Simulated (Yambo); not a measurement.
# InSe monolayer: sweep of GW parameters

G0W0@PBE for a free-standing InSe monolayer (symmetry P-6m2, slab cell 19.6 Å high) in Yambo. Reference settings: 6×6×1 Γ-centred k mesh, bands 27 to 208 and a 8 Ry block in the screening, 208 bands in G with the Bruneval-Gonze terminator, plasmon pole fitted at 27.2 eV, slab-truncated Coulomb interaction, stochastic integration of W near q = 0. The PBE gap (0, 0.167) → Γ on this mesh is 1.68 eV; G0W0 gaps are taken between the same points.

| change from the reference | G0W0 gap (0, 0.167) → Γ (eV) | shift of the valence edge (eV) | rough Yambo cost |
|---|---|---|---|
| reference settings | 3.04 | -0.71 | 1 |
| 125 bands in W, 125 bands in G | 3.06 | -0.55 | about 1/2 |
| 125 bands in G | 3.05 | -0.66 | – |
| 5 Ry block | 3.01 | -0.65 | about 1/3 |
| no terminator | 3.04 | -0.56 | – |

The reference isn't shown to be the converged limit. Costs are rough (shared machines), scaled to the same edge states, and given only for runs that recompute the screening.

Spin-orbit splittings are left out.

Geometry relaxed with PBEsol; primitive cell a = 4.0041 Å, b = 4.0041 Å, c = 19.6000 Å, α = 90.00°, β = 90.00°, γ = 120.00°.

A shift is the quasiparticle energy of the state minus its PBE energy.

The potentials are those of PseudoDojo's stringent table.
